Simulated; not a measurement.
Cd2TeS as one 4-atom ordering (P-4m2) on the zincblende lattice at its r2SCAN geometry, in a plane-wave code. One HSE06 run serves as the base. The settings are then varied one at a time, some on purpose to values that make no sense. Doubtful ones may also carry a cap on iterations. All numbers are computed, and spin polarisation is off unless an edit sets a moment.

Base input:
```yaml
crystal:
  lattice:
    - [4.4080207386, 0.0, 0.0]
    - [0.0, 4.4080207386, 0.0]
    - [0.0, 0.0, 6.1822293693]
  atoms:
    - { symbol: S, position: [0.0, 0.0, 0.0] }
    - { symbol: Cd, position: [0.0, 0.5, 0.7800194775] }
    - { symbol: Te, position: [0.5, 0.5, 0.5] }
    - { symbol: Cd, position: [0.5, 0.0, 0.2199805225] }
kpoints:
  mp_grid: { grid: [4, 4, 2] }
hamiltonian:
  xc: hse06
scf:
  occupations: { method: fixed }
  n_extra_bands: 5
output:
  forces: true
  stress: true
  eigenvalues: true
```

Base results:
```
Basis set: ecut = 420 eV, 2389 PW (Γ)
Symmetry: 8 space group operations
Space group: P-4m2 (ITA 115)
k-points: 12 of 32
Exchange kernel: α = 0.2500, screened, ω = 0.2079 Å⁻¹, Wigner–Seitz truncation, v(0) = 1023.0311 eV·Å³, q-mesh 4×4×2
hybrid SCF converged: 2 outer / 12 inner (+4 warm-up)
Free energy (F): -24405.637161 eV
Fermi energy:    6.564477 eV
--- Forces (eV/Å), atoms counted from 1 ---
  atom   1  S       0.00000      0.00000      0.00000
  atom   2  Cd      0.00000      0.00000    -0.03314
  atom   3  Te      0.00000      0.00000      0.00000
  atom   4  Cd      0.00000      0.00000      0.03314
--- Stress (GPa, compression-positive) ---
        0.225270       0.000000       0.000000
        0.000000       0.225270       0.000000
        0.000000       0.000000       0.118673
  P = ⅓ Tr σ = 0.1897 GPa (1.897 kbar)
--- Band table (eV; the first three rows and the last of 12) ---
  k-point 0: bands = […, 2.1196, 4.2045, 4.2045, 6.2860, 6.5645, 6.5645, 7.9157, 10.4317, 10.6361, 12.9028, …]
  k-point 1: bands = […, 3.6184, 3.9549, 4.5641, 4.5641, 5.9930, 5.9930, 10.3425, 10.5530, 11.2673, 11.3990, …]
  k-point 2: bands = […, 2.2089, 3.5167, 4.4724, 4.6391, 5.6079, 6.4601, 9.3857, 10.9150, 11.9305, 12.7430, …]
  k-point 11: bands = […, 2.1458, 2.1458, 3.8455, 4.0717, 4.0717, 4.3293, 11.9247, 11.9247, 11.9576, 12.5405, …]
```
The gap over this mesh is 1.351 eV.

Command: `dft run input.yaml --threads 4 --pin off --max-ram 3686MiB --backend cpu --events-out ev --progress --plain --runs-dir out`.

**Question.** These lines are set or replaced. What follows?
```yaml
scf:
  exx: { singularity: wigner_seitz }
```

**Answer.** Energy, stress and gap stay within 1 meV an atom, 0.1 GPa and 0.005 eV of the base. The run repeats the base's digit for digit, so the setting changed nothing in it.

**Question.** What happens with this change?
```yaml
hamiltonian:
  xc:
    exchange: pbe
    correlation: pbe
    exx: { coeff: 1.0, omega: 0.2078 }
```

**Answer.** That is 100 % exact exchange, screened with ω = 0.2078 1/Å, against HSE06's 25 % screened at 0.208 1/Å. The mean stress moves by -2.1 GPa and the gap on the mesh by +3.005 eV (to 4.356). Totals of different functionals aren't comparable.
```
Exchange kernel: α = 1.0000, screened, ω = 0.2078 Å⁻¹, Wigner–Seitz truncation, v(0) = 1023.6741 eV·Å³, q-mesh 4×4×2
hybrid SCF converged: 5 outer / 22 inner (+4 warm-up)
Free energy (F): -24445.245579 eV
Fermi energy:    4.786619 eV
--- Forces (eV/Å), atoms counted from 1 ---
  atom   1  S       0.00000      0.00000      0.00000
  atom   2  Cd      0.00000      0.00000    -0.03785
  atom   3  Te      0.00000      0.00000      0.00000
  atom   4  Cd      0.00000      0.00000      0.03785
--- Stress (GPa, compression-positive) ---
       -1.857128       0.000000       0.000000
        0.000000      -1.857128       0.000000
        0.000000       0.000000      -1.900369
  P = ⅓ Tr σ = -1.8715 GPa (-18.715 kbar)
```

No spin-orbit coupling is included; it can move band edges with weight on the heavy atoms by tenths of an eV.

The stress of a hybrid is loosely converged in these runs.

The meshes of the hybrids are coarse, so their gaps aren't converged to the digits shown.

Cost: 3 timed runs behind this (inputs of 4 atoms) needed 22 to 37 s of wall time each, on 4 threads (processor not recorded). Of these: HSE06 single point, 22 s. The program was a development build.
